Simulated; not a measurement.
Ce (fcc (Cu type)) was relaxed and computed twice (plane waves, PAW), once with LDA and once with r²SCAN.

```json
[
 {"": "cell", "run 1": "a = b = c = 4.5194 Å, α = β = γ = 90.00°", "run 2": "a = b = c = 4.662 Å, α = β = γ = 90.00°"}
]
```

### Question
Which run used which functional?

### Answer
Run 1 is LDA, run 2 is r²SCAN.

Caveat: open 4f shells can settle in a state that is not the lowest. Relaxed far from the usual cell of the phase: Ce, fcc (Cu type) with LDA; Ce, fcc (Cu type) with r²SCAN. Began spin-polarised and lost the moments: Ce, fcc (Cu type) with LDA; Ce, fcc (Cu type) with r²SCAN. All cells were relaxed under the symmetry of their starts (and spin orders); stability against distortions was not tested throughout. No Hubbard U is applied. Spin–orbit coupling is left out wherever it is not named.

Potentials: the earlier of the program's two PAW sets. The files were generated under PBE; for other functionals the program regenerates the frozen cores, and for LDA and PBEsol the local potential too.

The program is a plane-wave DFT code.
